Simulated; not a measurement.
GaS (beta-GaS type, space group P6_3/mmc)

```
GaS
1.0
    3.57951     0.00000     0.00000
   -1.78975     3.09994     0.00000
    0.00000     0.00000    15.56444
Ga S
4 4
Direct
  0.33333   0.66667   0.17170
  0.66667   0.33333   0.67170
  0.66667   0.33333   0.82830
  0.33333   0.66667   0.32830
  0.33333   0.66667   0.60287
  0.66667   0.33333   0.10287
  0.66667   0.33333   0.39713
  0.33333   0.66667   0.89713
```

E(V) scan at fixed shape, V₀ the volume above. The atoms relax within the cell's symmetry.

These are r2SCAN+rVV10 (plane waves to 500 eV, PAW, scalar-relativistic) values and carry that method's errors. k mesh 11×11×3 (Γ-centred), Fermi-Dirac smearing 0.05 eV. The energy includes the smearing's −TS. Stress and pressure are positive under compression. With the shape held, the modulus is that of even scaling; a crystal free to change shape is softer. GaS was relaxed with its symmetry unable to fall. The zero of ΔE is the relaxed starting cell.

```csv
V (Å³/atom),ΔE (meV/atom)
20.293,11.9
20.552,7.4
20.811,withheld
21.070,1.8
21.329,0.4
21.588,0.0
21.847,0.4
22.107,1.6
22.366,3.5
22.625,6.1
22.884,9.4
```

Fit a third-order Birch-Murnaghan form (E₀, V₀, B₀, B₀′ free) to the given rows and predict ΔE at V = 20.811.

Least squares on the 10 given rows: ΔE = E₀ + (9V₀B₀/16)·y²·[2 + (B₀′ − 4)y], y = (V₀/V)^(2/3) − 1, with V₀ = 21.591 Å³/atom, B₀ = 43.42 GPa (160.2 GPa = 1 eV/Å³; the term in eV is multiplied by 1000), B₀′ = 4.71, E₀ = -0.01 meV/atom; root-mean-square residual 0.02 meV/atom. At 20.811 the fit gives 4.1 meV/atom; the calculation gives 4.1 meV/atom, the same to the digits shown. For the pressure the fit gives 1.74 GPa against the computed 1.74 GPa.

(Under strain, the slope of the energy per volume gives the stress and its curvature an elastic modulus.)
